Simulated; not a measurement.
Task: Each is relaxed and computed with plane-wave PAW PBEsol. Which is the only one with a gap?
(A) CaTiO3, Pnma (Ca on 4c, Ti on 4b, O on 4c, O on 8d)
(B) TiSi, Pnma (Ti on 4c, Si on 4c)
(C) TiC, CsCl type
(D) TiAs, CsCl type

Result: A, CaTiO3, Pnma (Ca on 4c, Ti on 4b, O on 4c, O on 8d). CaTiO3: gap 2.43 eV (direct); TiSi: metal; TiC: metal; TiAs: metal. Constructed cells (a structure type filled with these elements, in neither database checked): TiC, CsCl type; TiAs, CsCl type. Not the usual ambient phase: TiC, CsCl type. Standing as an ambient phase not checked: CaTiO3, Pnma (Ca on 4c, Ti on 4b, O on 4c, O on 8d); TiSi, Pnma (Ti on 4c, Si on 4c). Unstable at this level: TiC, CsCl type; TiAs, CsCl type. All cells were relaxed under the symmetry of their starts (and spin orders); stability against distortions was not tested throughout. Rows with no word on spin ran without spin polarisation. Spin–orbit coupling is left out wherever it is not named.

Potentials: the earlier of the program's two PAW sets. The files were generated under PBE; for other functionals the program regenerates the frozen cores, and for LDA and PBEsol the local potential too.
